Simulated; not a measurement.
GaAs (zinc blende, F-43m) under volume change, plane-wave PAW LDA, scaled uniformly.

```tsv
V (Å³/atom)	E − E(relaxed) (meV/atom)	P (GPa)	gap on the k-mesh (eV)
20.005	49.4	8.73	1.10
20.664	20.7	5.32	0.97
21.324	4.9	2.44	0.73
21.983	0.0	0.00	0.49
22.643	[?]	[?]	[?]
23.302	[?]	[?]	[?]
23.962	34.9	-5.18	0.00
```

Some entries are withheld; supply them.


- 22.643, E − E(relaxed) (meV/atom): 4.3
- 22.643, P (GPa): -2.05
- 22.643, gap on the k-mesh (eV): 0.27
- 23.302, E − E(relaxed) (meV/atom): 16.4
- 23.302, P (GPa): -3.78
- 23.302, gap on the k-mesh (eV): 0.06

What does a third-order Birch–Murnaghan fit give for V₀, B₀ and B′?

V₀ = 21.98 Å³/atom, B₀ = 74.0 GPa, B′ = 4.7.

The cell was relaxed with LDA under the symmetry of its start. Spin–orbit coupling is left out wherever it is not named.

Potentials: the earlier of the program's two PAW sets. The files were generated under PBE; for other functionals the program regenerates the frozen cores, and for LDA and PBEsol the local potential too.
